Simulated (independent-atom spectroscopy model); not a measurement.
**X-ray reflectivity of W / MgO**

Model calculation of the specular X-ray reflectivity by Parratt recursion with Névot-Croce roughness and Henke factors; no beam divergence or background; θ is the grazing angle of incidence, not 2θ. Photon energy 8047.8 eV; layers from the top.

```csv
layer,density (g/cm³),thickness (nm),roughness of its top (nm)
W,18.4,4.03,0.92
MgO,3.58,substrate,0.77
```

```
θ (°)  log₁₀ R
  0.1    -0.02
 0.15    -0.03
  0.2    -0.04
 0.25    -0.05
  0.3    -0.13
 0.35    -0.21
  0.4    -0.29
 0.45    -0.39
  0.5    -0.50
 0.55    -0.62
  0.6    -0.77
 0.65    -0.92
  0.7    -1.10
 0.75    -1.29
  0.8    -1.49
 0.85    -1.72
  0.9    -1.97
 0.95    -2.24
    1    -2.55
 1.05    -2.90
  1.1    -3.34
 1.15    -3.94
  1.2    -5.07
 1.25    -5.14
  1.3    -4.39
 1.35    -4.13
  1.4    -4.02
 1.45    -3.99
  1.5    -4.01
 1.55    -4.07
  1.6    -4.16
 1.65    -4.27
  1.7    -4.41
 1.75    -4.56
  1.8    -4.74
 1.85    -4.93
  1.9    -5.14
 1.95    -5.38
    2    -5.63
 2.05    -5.90
  2.1    -6.19
 2.15    -6.47
  2.2    -6.72
 2.25    -6.90
  2.3    -7.01
 2.35    -7.08
  2.4    -7.14
 2.45    -7.21
  2.5    -7.29
 2.55    -7.40
```

The reflectivity stays below one half from 0.45° on. Away from its ends the grid shows 1 minimum deeper than 0.02 in log₁₀ R, and log₁₀ R is -7.4 at 2.55°.
